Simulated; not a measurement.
## Is this Be2SbP3 stable against decomposition?

Method: DFT PBE, scalar-relativistic, plane waves, PAW. Settings: cutoff 420 eV, Γ-centred meshes spaced at most about 0.3 Å⁻¹, and about 0.25 Å⁻¹ or finer for metals (2π included), Gaussian smearing. No spin polarisation.

The zero of energy is the elements' standard structures at the same level; no fitted shifts are applied. The references include black phosphorus.

All energies are static (0 K, no zero-point motion). Spin–orbit coupling, which can matter for Sb, is left out. The reference form of P is held partly by dispersion forces, which this level lacks.

The competitors are the elements and 3 reference phases of this chemical system (from databases or known types: Be3P2, BeP2, SbP), relaxed at the same level; other known phases may be missing.

The candidate was reached from: a relaxed cell, shaken at random and relaxed again.

Space group P1 (No. 1). a = 3.710 Å, b = 5.929 Å, c = 10.546 Å, α = 102.09°, β = 95.50°, γ = 91.45°
```tsv
atom	site	symmetry	x	y	z
Be	1a	1	0.8751	0.5319	0.5078
Be	1a	1	0.0479	0.7022	0.2185
Be	1a	1	0.9409	0.6968	0.9017
Be	1a	1	0.0949	0.1090	0.3017
Sb	1a	1	0.5543	0.0490	0.6022
Sb	1a	1	0.4854	0.1730	0.9889
P	1a	1	0.4149	0.6184	0.8194
P	1a	1	0.6189	0.2952	0.3344
P	1a	1	0.4065	0.4849	0.6084
P	1a	1	0.5390	0.5173	0.1922
P	1a	1	0.0151	0.8690	0.4406
P	1a	1	0.0070	0.9535	0.0842
```

Q: Where does it stand against these competitors?

A: Not stable. Its formation energy is -0.064 eV/atom. The lowest competing mixture at this composition is this:

| phase | space group | source | share of atoms | ΔE_f (eV/atom) |
| --- | --- | --- | --- | --- |
| Sb | - | element | 0.1667 | -0.0015 |
| Be3P2 | Ia-3 (No. 206) | Materials Project | 0.2083 | -0.251 |
| BeP2 | C2/c (No. 15) | Materials Project | 0.6250 | -0.350 |

The lowest database cell of Sb (-0.0015) lies slightly below the reference, hence the non-zero entry.

The mixture lies at -0.271 eV/atom, and the candidate lies 0.21 eV/atom above it. The candidate matches no cell in the subsets of the Crystallography Open Database and the Materials Project at hand. The margin is far too high for a likely synthesis. It holds P–P pairs (shortest 2.20 Å).
